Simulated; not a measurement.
One crystal and one scan (energy against volume) at two levels, PBE (plane waves to 420 eV, PAW, scalar-relativistic) and r2SCAN (plane waves to 500 eV, PAW, scalar-relativistic), each from its own relaxed cell and on its own mesh.

The crystal is ScPt₃ (Cu3Au type); the cell is scaled evenly about its relaxed volume V₀.

Energies are smeared free energies. ScPt3 is run without spin polarisation. ScPt3 was relaxed with its symmetry unable to fall. Spin-orbit coupling is left out, though Pt is heavy. Both scans cover V/V₀ from 0.900 to 1.100.

```
quantity                                                 run 1  run 2
-------------------------------------------------------  -----  -----
Lattice constant a (Å)                                   3.978  4.006
Pressure at the smallest volume (GPa)                     29.9   27.3
Energy cost of the largest compression (meV/atom)          132    123
Energy cost of the largest expansion (meV/atom)             88     82
Bulk modulus B₀ (third-order Birch-Murnaghan fit) (GPa)  217.7  198.6
Pressure for 5 % compression (fit) (GPa)                  12.7   11.6
```

Which run is which level?

Run 2 is PBE, run 1 is r2SCAN. PBE gives the higher value for: lattice constant a. PBE gives the lower value for: pressure at the smallest volume; energy cost of the largest compression; energy cost of the largest expansion; bulk modulus B₀; pressure for 5 % compression.

(Under strain, the slope of the energy per volume gives the stress and its curvature an elastic modulus.)
